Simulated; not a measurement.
TiFe (CsCl type, space group No. 221) is relaxed with r²SCAN in a plane-wave PAW code. What lattice parameters of the conventional cell result?

a = 2.938 Å.

Space group Pm-3m (CsCl type). The first step of the workflow began from a Materials Project structure, measured or hypothetical; the Crystallography Open Database files this formula in space group No. 221, but the cells were not matched. Its standing as an ambient phase is unchecked. The r²SCAN relaxation kept the symmetry of its start; its stability against distortions is not shown here. The run is not spin-polarised.

Potentials: the later of the program's two PAW sets.
